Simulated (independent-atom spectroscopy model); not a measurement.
## NaGdTiNbO₆F: ion backscattering

Material: NaGdTiNbO₆F, density 5.193 g/cm³ (from a DFT-relaxed cell). Calculated for a thin film: kinematic factor at the mean atomic weight, Rutherford cross section in the laboratory frame with L'Ecuyer screening, area = atoms × cross section. Energy loss, isotope splitting and nuclear resonances are left out, resolution is ideal, and atoms about as light as the ion give no peak.

Conditions: 2.3 MeV ⁴He ions, scattering angle 150°.

| energy (keV) | assignment | relative intensity | kinematic factor | cross section (b/sr) |
| --- | --- | --- | --- | --- |
| 885 | O | 8.5 | 0.3848 | 0.0643 |
| 1035 | F | 1.8 | 0.4498 | 0.0842 |
| 1193 | Na | 2.8 | 0.5185 | 0.129 |
| 1682 | Ti | 11.8 | 0.7314 | 0.537 |
| 1958 | Nb | 41.2 | 0.8514 | 1.87 |
| 2092 | Gd | 100.0 | 0.9094 | 4.55 |

Question: How do the shares of the listed intensity compare with the atomic fractions?

Answer: Gd: 60.2 % of the intensity, 9.1 % of the atoms; Nb: 24.8 % of the intensity, 9.1 % of the atoms; Ti: 7.1 % of the intensity, 9.1 % of the atoms; O: 5.1 % of the intensity, 54.5 % of the atoms; Na: 1.7 % of the intensity, 9.1 % of the atoms; F: 1.1 % of the intensity, 9.1 % of the atoms. The Rutherford cross section grows roughly as Z².
